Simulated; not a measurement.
Input file for the program:

Input:
```yaml
crystal:
  lattice:
    - [4.1830279641, 0.0, 0.0]
    - [0.0, 4.1830279641, 0.0]
    - [0.0, 0.0, 5.3950089619]
  atoms:
    - { symbol: N, position: [0.9076184039, 0.9076184039, 0.0] }
    - { symbol: N, position: [0.0923815961, 0.0923815961, 0.0] }
    - { symbol: N, position: [0.5923815961, 0.4076184039, 0.5] }
    - { symbol: N, position: [0.4076184039, 0.5923815961, 0.5] }
kpoints:
  mp_grid: { grid: [7, 7, 5] }
hamiltonian:
  xc: r2scan
  pseudopotentials: { kind: paw }
scf:
  occupations: { method: gaussian, width: 0.01 }
relax:
  f_tol: 0.002
  max_steps: 60
  cell: { stress_tol: 0.008 }
output: { eigenvalues: true }
```

Output (shortened):

```
Pseudopotential: N, paw, valence charge 5
Functional definition: r2SCAN
Crystal: 4 atoms, lattice volume = 94.400 Å³
Basis set: ecut = 500 eV, 2379 PW (Γ), exchange–correlation on 128×128×160 points (64 copies of the dense FFT grid, shifted against one another)
Bands: 14, of which v1, the nominal top of the filled ones, is band 10 counted from 1 (9 counted from 0)
Symmetry: 16 space group operations
Space group: P42/mnm (ITA 136), of the structure as read, at distance tolerance 4.6e-5 Å
k-points: 30 of 245
SCF iter   1: F=—  HF=-1539.266531 eV  |F-HF|=—  |Δ(HF+E_count)|=         —  Δρ=8.10e-3  dr2=3.29e-2  dr2_τ=8.96e-1  ethr=1.77e-3  ⟨swp⟩=5.9  Hψ=2365  notcnv=0
preconditioner: auto → none
SCF iter   2: F=—  HF=-1539.304883 eV  |F-HF|=—  |Δ(HF+E_count)|=   3.84e-2  Δρ=3.45e-3  dr2=3.83e-3  dr2_τ=8.56e-4  ethr=1.65e-4  ⟨swp⟩=2.0  Hψ=1020  notcnv=0
SCF iter   3: F=—  HF=-1539.308794 eV  |F-HF|=—  |Δ(HF+E_count)|=   3.91e-3  Δρ=7.71e-4  dr2=1.80e-4  dr2_τ=4.20e-5  ethr=1.92e-5  ⟨swp⟩=2.0  Hψ=780  notcnv=0
SCF iter   4: F=—  HF=-1539.308987 eV  |F-HF|=—  |Δ(HF+E_count)|=   1.93e-4  Δρ=1.04e-4  dr2=3.92e-6  dr2_τ=1.74e-6  ethr=9.02e-7  ⟨swp⟩=2.0  Hψ=772  notcnv=0
SCF iter   5: F=—  HF=-1539.308994 eV  |F-HF|=—  |Δ(HF+E_count)|=   7.53e-6  Δρ=1.15e-5  dr2=3.53e-8  dr2_τ=5.01e-9  ethr=1.96e-8  ⟨swp⟩=2.0  Hψ=660  notcnv=0
SCF iter   6: F=-1539.308994 eV  HF=-1539.308994 eV  |F-HF|=9.32e-12  |Δ(HF+E_count)|=   4.31e-8  Δρ=1.06e-6  dr2=2.69e-10  dr2_τ=1.51e-10  ethr=1.77e-10  ⟨swp⟩=3.0  Hψ=1738  notcnv=0
SCF 1 converged in 6 iterations: F = -1539.308994 eV  dr2 = 2.69e-10
relax step   1: F+E_penalty+E_count = -1539.30899438 eV  Δ(F+E_penalty+E_count) = +0.000e0 eV  max|allowed force component| = 1.006e-2 eV/Å  Δτ_max = 0.0000 Å  P = +0.028 GPa  Ω = 94.400 Å³  (6 SCF iters, dr2 threshold 1.00e-7 eV, accepted)
Crystal: 4 atoms, lattice volume = 94.483 Å³
iter 1 solved again at ethr=3.33e-8 eV; its pass at ethr=3.10e-3 eV (dr2=6.65e-6 eV) is discarded
SCF iter   1: F=—  HF=-1539.308967 eV  |F-HF|=—  |Δ(HF+E_count)|=         —  Δρ=1.10e-4  dr2=5.43e-6  dr2_τ=1.07e-5  ethr=3.33e-8  ⟨swp⟩=2.0  Hψ=2581  notcnv=0
preconditioner: auto → none
SCF iter   2: F=—  HF=-1539.308972 eV  |F-HF|=—  |Δ(HF+E_count)|=   5.09e-6  Δρ=5.16e-5  dr2=6.71e-7  dr2_τ=1.34e-7  ethr=2.71e-8  ⟨swp⟩=2.0  Hψ=728  notcnv=0
SCF iter   3: F=—  HF=-1539.308972 eV  |F-HF|=—  |Δ(HF+E_count)|=   1.63e-7  Δρ=1.47e-5  dr2=5.54e-8  dr2_τ=5.36e-9  ethr=3.36e-9  ⟨swp⟩=2.0  Hψ=720  notcnv=0
SCF iter   4: F=-1539.308972 eV  HF=-1539.308972 eV  |F-HF|=3.42e-10  |Δ(HF+E_count)|=   1.86e-8  Δρ=1.15e-6  dr2=2.57e-10  dr2_τ=6.27e-11  ethr=3.16e-11  ⟨swp⟩=5.0  Hψ=1649  notcnv=0
SCF 2 converged in 4 iterations: F = -1539.308972 eV  dr2 = 2.57e-10
relax step   2: F+E_penalty+E_count = -1539.30897238 eV  Δ(F+E_penalty+E_count) = +2.201e-5 eV  max|allowed force component| = 1.173e-3 eV/Å  Δτ_max = 0.0002 Å  P = +0.007 GPa  Ω = 94.483 Å³  energy of the carried Pulay correction = -3.076e-5 eV  (4 SCF …
Crystal: 4 atoms, lattice volume = 94.786 Å³
iter 1 solved again at ethr=3.19e-7 eV; its pass at ethr=3.10e-3 eV (dr2=6.38e-5 eV) is discarded
SCF iter   1: F=—  HF=-1539.308765 eV  |F-HF|=—  |Δ(HF+E_count)|=         —  Δρ=3.80e-4  dr2=5.13e-5  dr2_τ=1.40e-4  ethr=3.19e-7  ⟨swp⟩=2.0  Hψ=2610  notcnv=0
preconditioner: auto → none
SCF iter   2: F=—  HF=-1539.308875 eV  |F-HF|=—  |Δ(HF+E_count)|=   1.10e-4  Δρ=1.93e-4  dr2=8.63e-6  dr2_τ=1.68e-6  ethr=2.57e-7  ⟨swp⟩=2.0  Hψ=840  notcnv=0
SCF iter   3: F=—  HF=-1539.308878 eV  |F-HF|=—  |Δ(HF+E_count)|=   3.34e-6  Δρ=4.56e-5  dr2=5.44e-7  dr2_τ=7.37e-8  ethr=4.32e-8  ⟨swp⟩=2.0  Hψ=720  notcnv=0
SCF iter   4: F=—  HF=-1539.308879 eV  |F-HF|=—  |Δ(HF+E_count)|=   5.14e-7  Δρ=3.71e-6  dr2=3.96e-9  dr2_τ=5.01e-10  ethr=2.72e-9  ⟨swp⟩=2.0  Hψ=720  notcnv=0
SCF iter   5: F=-1539.308879 eV  HF=-1539.308879 eV  |F-HF|=1.13e-10  |Δ(HF+E_count)|=   6.52e-9  Δρ=7.66e-7  dr2=1.32e-10  dr2_τ=3.32e-11  ethr=1.45e-12  ⟨swp⟩=5.0  Hψ=1680  notcnv=0
SCF 3 converged in 5 iterations: F = -1539.308879 eV  dr2 = 1.32e-10
relax step   3: F+E_penalty+E_count = -1539.30887885 eV  Δ(F+E_penalty+E_count) = +9.352e-5 eV  max|allowed force component| = 1.402e-2 eV/Å  Δτ_max = 0.0008 Å  P = -0.020 GPa  Ω = 94.786 Å³  energy of the carried Pulay correction = -1.431e-4 eV  (5 SCF …
Crystal: 4 atoms, lattice volume = 94.860 Å³
Basis set: ecut = 500 eV, 2395 PW (Γ), exchange–correlation on 128×128×160 points (64 copies of the dense FFT grid, shifted against one another)
iter 1 solved again at ethr=1.08e-8 eV; its pass at ethr=3.10e-3 eV (dr2=2.16e-6 eV) is discarded
SCF iter   1: F=—  HF=-1539.308853 eV  |F-HF|=—  |Δ(HF+E_count)|=         —  Δρ=9.86e-5  dr2=1.91e-6  dr2_τ=1.05e-5  ethr=1.08e-8  ⟨swp⟩=3.0  Hψ=2658  notcnv=0
preconditioner: auto → none
SCF iter   2: F=—  HF=-1539.308858 eV  |F-HF|=—  |Δ(HF+E_count)|=   4.85e-6  Δρ=5.38e-5  dr2=5.74e-7  dr2_τ=9.67e-8  ethr=9.53e-9  ⟨swp⟩=2.0  Hψ=734  notcnv=0
SCF iter   3: F=—  HF=-1539.308858 eV  |F-HF|=—  |Δ(HF+E_count)|=   4.06e-7  Δρ=1.06e-5  dr2=9.20e-8  dr2_τ=1.75e-8  ethr=2.87e-9  ⟨swp⟩=2.0  Hψ=660  notcnv=0
SCF iter   4: F=-1539.308858 eV  HF=-1539.308858 eV  |F-HF|=2.73e-9  |Δ(HF+E_count)|=   7.07e-9  Δρ=2.75e-6  dr2=4.66e-9  dr2_τ=4.59e-10  ethr=6.14e-11  ⟨swp⟩=3.0  Hψ=1787  notcnv=0
SCF 4 converged in 4 iterations: F = -1539.308858 eV  dr2 = 4.66e-9
relax step   4: F+E_penalty+E_count = -1539.30885806 eV  Δ(F+E_penalty+E_count) = +2.079e-5 eV  max|allowed force component| = 1.961e-3 eV/Å  Δτ_max = 0.0003 Å  P = +0.000 GPa  Ω = 94.860 Å³  energy of the carried Pulay correction = -1.706e-4 eV  (4 SCF …
Crystal: 4 atoms, lattice volume = 95.295 Å³
Basis set: ecut = 500 eV, 2419 PW (Γ), exchange–correlation on 128×128×160 points (64 copies of the dense FFT grid, shifted against one another)
iter 1 solved again at ethr=5.67e-7 eV; its pass at ethr=3.10e-3 eV (dr2=1.13e-4 eV) is discarded
SCF iter   1: F=—  HF=-1539.308439 eV  |F-HF|=—  |Δ(HF+E_count)|=         —  Δρ=5.57e-4  dr2=9.09e-5  dr2_τ=3.10e-4  ethr=5.67e-7  ⟨swp⟩=2.0  Hψ=2624  notcnv=0
preconditioner: auto → none
SCF iter   2: F=—  HF=-1539.308701 eV  |F-HF|=—  |Δ(HF+E_count)|=   2.62e-4  Δρ=2.92e-4  dr2=1.88e-5  dr2_τ=3.51e-6  ethr=4.54e-7  ⟨swp⟩=2.0  Hψ=840  notcnv=0
SCF iter   3: F=—  HF=-1539.308711 eV  |F-HF|=—  |Δ(HF+E_count)|=   1.02e-5  Δρ=5.43e-5  dr2=1.01e-6  dr2_τ=1.99e-7  ethr=9.41e-8  ⟨swp⟩=2.0  Hψ=720  notcnv=0
SCF iter   4: F=—  HF=-1539.308709 eV  |F-HF|=—  |Δ(HF+E_count)|=   1.93e-6  Δρ=5.93e-6  dr2=1.58e-8  dr2_τ=1.56e-9  ethr=5.07e-9  ⟨swp⟩=3.0  Hψ=720  notcnv=0
SCF iter   5: F=—  HF=-1539.308709 eV  |F-HF|=—  |Δ(HF+E_count)|=   2.60e-8  Δρ=1.13e-6  dr2=2.82e-10  dr2_τ=7.70e-11  ethr=7.89e-11  ⟨swp⟩=2.0  Hψ=660  notcnv=0
SCF iter   6: F=—  HF=-1539.308709 eV  |F-HF|=—  |Δ(HF+E_count)|=  3.48e-10  Δρ=9.75e-8  dr2=6.11e-12  dr2_τ=8.08e-13  ethr=1.41e-12  ⟨swp⟩=2.0  Hψ=660  notcnv=0
SCF iter   7: F=-1539.308709 eV  HF=-1539.308709 eV  |F-HF|=1.36e-12  |Δ(HF+E_count)|=  6.59e-12  Δρ=1.05e-8  dr2=5.03e-14  dr2_τ=8.81e-15  ethr=1.00e-12  ⟨swp⟩=5.2  Hψ=1742  notcnv=0
SCF 5 converged in 7 iterations: F = -1539.308709 eV  dr2 = 5.03e-14
relax step   5: F+E_penalty+E_count = -1539.30870922 eV  Δ(F+E_penalty+E_count) = +1.488e-4 eV  max|allowed force component| = 1.844e-3 eV/Å  Δτ_max = 0.0013 Å  P = +0.001 GPa  Ω = 95.295 Å³  energy of the carried Pulay correction = -3.315e-4 eV  (7 SCF iters, accepted)
Crystal: 4 atoms, lattice volume = 95.295 Å³
iter 1 solved again at ethr=2.56e-8 eV; its pass at ethr=3.10e-3 eV (dr2=5.12e-6 eV) is discarded
SCF iter   1: F=—  HF=-1539.309001 eV  |F-HF|=—  |Δ(HF+E_count)|=         —  Δρ=2.90e-5  dr2=4.94e-8  dr2_τ=2.23e-7  ethr=2.56e-8  ⟨swp⟩=3.5  Hψ=3831  notcnv=0
preconditioner: auto → none
SCF iter   2: F=—  HF=-1539.309029 eV  |F-HF|=—  |Δ(HF+E_count)|=   2.80e-5  Δρ=1.46e-5  dr2=1.26e-8  dr2_τ=7.24e-8  ethr=2.47e-10  ⟨swp⟩=2.0  Hψ=719  notcnv=0
SCF iter   3: F=—  HF=-1539.309030 eV  |F-HF|=—  |Δ(HF+E_count)|=   1.09e-6  Δρ=5.26e-7  dr2=1.09e-10  dr2_τ=3.12e-11  ethr=6.30e-11  ⟨swp⟩=2.0  Hψ=720  notcnv=0
SCF iter   4: F=—  HF=-1539.309030 eV  |F-HF|=—  |Δ(HF+E_count)|=  5.25e-10  Δρ=1.76e-7  dr2=9.25e-12  dr2_τ=2.93e-12  ethr=1.00e-12  ⟨swp⟩=2.0  Hψ=659  notcnv=0
SCF iter   5: F=-1539.309030 eV  HF=-1539.309030 eV  |F-HF|=1.14e-12  |Δ(HF+E_count)|=  5.57e-11  Δρ=1.98e-8  dr2=1.85e-13  dr2_τ=6.12e-14  ethr=1.00e-12  ⟨swp⟩=5.9  Hψ=1753  notcnv=0
SCF 6 converged in 5 iterations: F = -1539.309030 eV  dr2 = 1.85e-13
relax step   6: F+E_penalty+E_count = -1539.30903038 eV  Δ(F+E_penalty+E_count) = -3.212e-4 eV  max|allowed force component| = 9.388e-4 eV/Å  Δτ_max = 0.0000 Å  P = +0.000 GPa  Ω = 95.295 Å³  stress off target by 6.21e-3 GPa  SCF on the basis re-selected at …
basis re-selected at this cell: Δ(F+E_penalty+E_count) = -3.212e-4 eV, ΔP = -0.001 GPa vs the last step
the relaxation is at rest under the 16 symmetry operations that the run kept from its start: a minimum is not shown …
SCF converged after 5 iterations
Stability not checked: this state was not tested for a lower state beside it, because too few of the mixer's solves of this state at the end of the SCF gave a …
Free energy (F): -1539.309030 eV
Harris-Foulkes:  -1539.309030 eV  (|F-HF|=1.14e-12)
Internal energy: -1539.309030 eV  (E = F + TS)
E sigma→0 (E₀):  -1539.309030 eV
Fermi energy:    -2.451223 eV
--- Per-component energies (eV) ---
  E_band       = -232.330141
  E_kinetic    = 502.746288
  E_local      = -1529.854626  (includes V_loc(G=0)·N_el)
  E_nonlocal   = 190.410838
  E_hartree    = 493.649196
  E_xc         = -227.326511
  E_vxc        = -326.937010  (∫ρ·V_xc dr)
  E_paw        = -515.948616  (= ΣΔE_a)
  E_vpaw       = -78.988151  (= ΣTr[D̂ρ^β])
  E_aug_tail   = 0.000070  (compensation charges beyond the density's cutoff)
  E_vtau       = 22.994068  (kinetic-family band-sum trace: ∫τ·v_τ [+ j·A + Jᵃ·Aᵃ] dr)
  E_ewald      = -452.867409
  E_core_change = -0.118258  (= ΣΔE_core)
  E_smearing   =  0.000000  (= −TS)
  E_closure    =  0.000000  (closes the sum)
  Σ components = -1539.309030   (vs F -1539.309030, Δ=0.00e0)
  [band-id]    e_kinetic+e_local+e_nonlocal+2·e_hartree+e_vxc+e_vpaw+e_augmentation_tail+e_vtau = -232.330132   (vs E_band -232.330141, Δ=9.26e-6)
--- Forces (eV/Å), atoms counted from 1 ---
  atom   1  N     -0.00093879    -0.00093879     0.00000000
  atom   2  N      0.00093879     0.00093879     0.00000000
  atom   3  N      0.00093879    -0.00093879     0.00000000
  atom   4  N     -0.00093879     0.00093879     0.00000000
  max |Σ_I F_I| component: 5.55e-17 eV/Å
--- Stress (GPa, compression-positive) ---
        0.003255       0.000000       0.000000
        0.000000       0.003255       0.000000
        0.000000       0.000000      -0.006206
  P = ⅓ Tr σ = 0.0001 GPa (0.001 kbar)
--- Band table (eV; the first three rows and the last of 30) ---
  k-point 0: bands = ["-25.6003", "-25.5498", "-9.9799", "-9.9799", "-8.1857", "-7.7221", "-7.7221", "-7.6268", "-7.2108", "-6.5221", "1.5045", "2.3773", "2.6707", "2.6707"]
  k-point 1: bands = ["-25.5954", "-25.5546", "-9.9776", "-9.9776", "-8.1656", "-7.7641", "-7.7253", "-7.7253", "-7.0611", "-6.5547", "1.5801", "2.2851", "2.6648", "2.6648"]
  k-point 2: bands = ["-25.5828", "-25.5672", "-9.9739", "-9.9739", "-8.0951", "-7.9583", "-7.7307", "-7.7307", "-6.8346", "-6.6577", "1.7850", "2.0536", "2.6552", "2.6552"]
  k-point 29: bands = ["-25.5588", "-25.5581", "-10.2655", "-10.2597", "-8.0594", "-8.0185", "-7.8670", "-7.8393", "-6.4151", "-6.4069", "2.2814", "2.2876", "3.0939", "3.1221"]
--- Relaxed structure (5 steps of the walk, 5 accepted, 1 SCFs on fresh bases) ---
  F+E_penalty+E_count = -1539.30903038 eV   max|allowed force component| = 9.388e-4 eV/Å   (the final SCF, on the basis selected at the relaxed cell)
  cell:  # Å, volume = 95.2952 Å³
    - [4.203464640783812, 0.0, 0.0]
    - [0.0, 4.203464640783812, 0.0]
    - [0.0, 0.0, 5.393322897562311]
  atoms:
    - { symbol: N, position: [0.9080600873290895, 0.9080600873290896, 0.0] }
    - { symbol: N, position: [0.09193991267091046, 0.09193991267091046, 0.0] }
    - { symbol: N, position: [0.5919399126709106, 0.4080600873290896, 0.5] }
    - { symbol: N, position: [0.4080600873290896, 0.5919399126709105, 0.5] }
```

Cost: around 26 core-seconds (rough) on shared cores.

Space group P4_2/mnm. The first step of the workflow began from a Materials Project structure, measured or hypothetical; the Crystallography Open Database copy checked does not list it. It is not the usual solid phase (space group No. 205). The cell was relaxed with r²SCAN under the symmetry of its start; whether a distortion lowers the energy is not shown. The substance is a gas or liquid at ambient conditions. A crystal of weakly bound molecules computed without a dispersion correction: the cell and the soft elastic constants depend strongly on that.

Potentials: the later of the program's two PAW sets.

The program is a plane-wave DFT code.
